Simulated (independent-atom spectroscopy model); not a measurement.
Simulated: specular X-ray reflectivity by Parratt recursion with Névot-Croce roughness and Henke factors; no beam divergence or background; θ is the grazing angle of incidence, not 2θ. Photon energy 6930.3 eV (λ = 1.7890 Å).

Question: A film of LiF lies on Si (density 2.33 g/cm³, roughness 0.48 nm). What thickness, density and surface roughness give this curve?

```
θ (°)  log₁₀ R
 0.09     0.00
 0.13     0.00
 0.17     0.00
 0.21    -0.01
 0.25    -0.02
 0.29    -0.85
 0.33    -1.25
 0.37    -1.56
 0.41    -1.88
 0.45    -2.06
 0.49    -2.23
 0.53    -2.46
 0.57    -2.65
 0.61    -2.76
 0.65    -2.89
 0.69    -3.08
 0.73    -3.23
 0.77    -3.32
 0.81    -3.43
 0.85    -3.60
 0.89    -3.75
 0.93    -3.82
 0.97    -3.91
 1.01    -4.07
 1.05    -4.22
 1.09    -4.30
 1.13    -4.36
 1.17    -4.51
 1.21    -4.68
 1.25    -4.76
 1.29    -4.81
 1.33    -4.93
 1.37    -5.13
 1.41    -5.24
 1.45    -5.26
 1.49    -5.36
 1.53    -5.56
 1.57    -5.72
 1.61    -5.74
 1.65    -5.79
 1.69    -5.99
 1.73    -6.22
 1.77    -6.24
 1.81    -6.24
 1.85    -6.41
 1.89    -6.70
 1.93    -6.78
 1.97    -6.71
 2.01    -6.83
 2.05    -7.17
 2.09    -7.38
 2.13    -7.23
 2.17    -7.26
 2.21    -7.59
 2.25    -8.02
 2.29    -7.82
 2.33    -7.71
 2.37    -7.97
 2.41    -8.64
 2.45    -8.51
```

Answer: The curve was made with thickness 29.5 nm, density 2.59 g/cm³ and roughness 0.92 nm. In a fit the fringe spacing fixes the thickness, the fringe contrast, and the critical angle where the film's is the higher one, the density, and the decay at high angle the roughness. Three successive clear minima on this grid, from 2.09° to 2.41°, give λ/(2Δsin θ) ≈ 32 nm without a refraction correction.
